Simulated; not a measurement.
Ca3AsN (anti-perovskite, Pm-3m), a = 4.644 Å, b = 4.644 Å, c = 4.644 Å, α = 90.00°, β = 90.00°, γ = 90.00°.

This is the LDA-relaxed structure.

Q: All from the unnamed program at the LDA level (PAW), unless another level is named. Give the hole effective mass, band 1 of 3 at the edge.

A: 0.35 along [100], 0.35 along [110], 0.26 along [111] (mₑ).

Q: Give the band gap.

A: 0.54 eV (direct).

Q: And the weight of the valence-edge state by species (Voronoi cells)?

A: N 51 %, As 38 %, Ca 11 %.

Q: Predict the weight of the conduction-edge state by species (Voronoi cells).

A: Ca 80 %, As 19 %.

The workflow started from a Materials Project entry (that database holds measured and hypothetical structures alike); the Crystallography Open Database copy checked does not list it. COD files the formula under space group No. 62, so this cell is another polymorph or a model. Whether it is the stable phase at ambient conditions was not checked. The LDA relaxation kept the symmetry of its start. At this level the phase is dynamically unstable (imaginary phonons). Spin–orbit coupling is left out wherever it is not named.

Potentials: the later of the program's two PAW sets.
